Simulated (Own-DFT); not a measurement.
# Bulk modulus against bond length in tetrahedral crystals

Calculated, not measured: single-point runs of Own-DFT, a retired in-house plane-wave DFT program that no person has reviewed, on unrelaxed cells, without spin or spin-orbit coupling.

Keep in mind (not all hold for every row): forces on such cells moved up to 12 meV/angstrom on a denser k mesh; forces not confirmed at this smearing and k mesh; k mesh not checked against a denser one; forces on such cells passed a denser k mesh, each cell not checked; stress not checked against mesh or cutoff.

All runs are PBE with PseudoDojo norm-conserving files; cutoff and k mesh are each material's own. Every cell starts from measured lattice constants and was given uniform random strains and small random moves of its atoms. Each triple is the change of volume in per cent, the rms move u in Å and the pressure in GPa.

- 4H SiC (C36Si36), 10.36 Å³/atom unstrained: (-1.34, 0.050, 8.48); (-1.34, 0.049, 8.44); (-1.06, 0.047, 7.33); (0.89, 0.048, 3.72); (2.88, 0.051, -1.35); (2.99, 0.048, -1.64); (3.36, 0.048, -2.01)
- wurtzite GaN (Ga36N36), 11.42 Å³/atom unstrained: withheld
- diamond silicon (Si64), 20.02 Å³/atom unstrained: (-3.88, 0.050, 6.89); (-1.01, 0.052, 3.68); (-0.79, 0.047, 3.43); (-0.21, 0.047, 2.99); (0.83, 0.050, 1.90); (2.88, 0.050, 0.04); (3.41, 0.050, -0.47)
- zincblende GaP (Ga32P32), 20.24 Å³/atom unstrained: (-1.56, 0.050, 4.68); (0.50, 0.052, 2.94); (0.59, 0.049, 2.95); (0.75, 0.053, 2.72); (0.93, 0.046, 2.40); (1.16, 0.047, 2.13); (2.58, 0.049, 1.26)
- zincblende InP (In48P48), 25.27 Å³/atom unstrained: (-2.00, 0.052, 5.38); (-1.16, 0.046, 4.46); (-0.58, 0.050, 4.21); (-0.26, 0.046, 3.86); (-0.01, 0.051, 3.74); (1.37, 0.053, 2.79); (1.45, 0.050, 2.60)
- grey tin (Sn64), 34.15 Å³/atom unstrained: (-3.74, 0.048, 5.85); (-3.70, 0.055, 5.83); (-2.77, 0.045, 5.17); (-1.56, 0.048, 4.61); (-1.45, 0.053, 4.47); (-1.13, 0.049, 4.22); (1.08, 0.050, 3.17)

## What the rows give

Fit a line to each set against the fractional change of volume; B is minus its slope, and u is nearly the same within a set. To take it to zero pressure, assume that B rises by 4 GPa for each GPa: B0 = B - 4 x (mean pressure). The bond length of an ideal tetrahedral crystal with the unstrained volume v is d = (√3/4)(8 v)^(1/3). Cohen's empirical rule reads B0 = (1971 - 220 L) d^(-3.5) GPa, with L = 0 for group IV crystals and SiC and 1 for III-V compounds.

```
material,L,d (Å),B (GPa),mean P (GPa),B0 (GPa),rule (GPa)
4H SiC (C36Si36),0,1.888,225 ± 6,3.3,212 ± 6,213
wurtzite GaN (Ga36N36),1,1.950,?,?,?,169
diamond silicon (Si64),0,2.352,99 ± 3,2.6,89 ± 3,99
zincblende GaP (Ga32P32),1,2.360,85 ± 5,2.7,74 ± 5,87
zincblende InP (In48P48),1,2.541,76 ± 3,3.9,60 ± 3,67
grey tin (Sn64),0,2.810,56 ± 2,4.8,37 ± 2,53
```

A line through ln[B0/(1971 - 220 L)] against ln d has a slope of -4.3 ± 0.3 and a scatter of 8 %. Against the rule, B0 stands at 99 % for 4H SiC, 90 % for diamond silicon, 85 % for zincblende GaP, 90 % for zincblende InP, 70 % for grey tin. PBE tends to make silicon and heavier crystals too soft, and the rule itself is only a guide.

## Check

The question: what B0 does the fitted trend give for wurtzite GaN (Ga36N36)?

Estimate: 170 GPa. Its own runs give B = 201 ± 7 GPa at a mean pressure of 7.2 GPa, so B0 = 173 GPa.
